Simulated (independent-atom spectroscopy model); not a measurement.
Calculated: angle-resolved photoelectron peak ratio of a uniform film on a substrate, with effective attenuation lengths from TPP-2M inelastic mean free paths (nominal band gaps) corrected for elastic scattering by the single-scattering albedo, Dirac-Hartree-Slater cross sections, magic-angle geometry in the dipole approximation. Angles are from the surface normal. Film SiC (3.11 g/cm³) on MgO (3.58 g/cm³), photon energy 1486.7 eV, peaks C 1s (film) and Mg 1s (substrate).

Attenuation lengths: 2.34 nm for the film peak in the film, 0.521 nm for the substrate peak in the film and 0.545 nm in the substrate.

**Question.** The model is R = R∞·[1 − exp(−d/(L_f cos θ))]/exp(−d/(L_s cos θ)), with L_f and L_s the lengths of the film and substrate peaks in the film, and R∞ = 0.3247 the ratio of the two bulk signals. How thick is the film?

```
emission angle (°)  film/substrate ratio
                 0                 0.140
                10                 0.144
                20                 0.157
                30                 0.183
                40                 0.233
                45                 0.275
                50                 0.338
                55                 0.439
```

**Answer.** d = 0.46 nm. At normal emission 1 − exp(−d/L_f) = 0.178 and exp(−d/L_s) = 0.414, which gives R ≈ 0.140.
